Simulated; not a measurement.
The relaxed structure here is a generated cell of Be: the first start was made by a random draw of sites in a space group, and the end was not matched to a known phase here, so it may be hypothetical. Known forms of Be include space group No. 194.

The end point of a relaxation of Be. Level of theory: PBE (plane waves to 420 eV, PAW, scalar-relativistic).

```
CELL_PARAMETERS angstrom
      0.00000     1.57876     1.57876
      1.57876     0.00000     1.57876
      1.57876     1.57876     0.00000
ATOMIC_POSITIONS crystal
  Be 0.00000 0.00000 0.00000
```

Task: Find the space group and the Wyckoff positions (tolerance 0.01 Å).

Result: Space group Fm-3m (No. 225); a = b = c = 3.158 Å, α = β = γ = 90.00°

```tsv
atom	site	symmetry	x	y	z
Be	4a	m-3m	0.0000	0.0000	0.0000
```

This is the fcc (Cu type).

Task: Give the shortest distances between elements (the closest pairs, up to four, under 3.6 Å).

Result: Be–Be 2.23 Å.

```yaml
volume_per_atom: 7.87 Å³
band_gap: no gap (metallic)
Density of states at the Fermi level: about 0.14 states/eV/atom (0.05 eV Fermi–Dirac broadening, 25×25×25 k-mesh)
```

No spin polarisation in the result.

The run could not lose the symmetry of its start, so the end can be a saddle point.
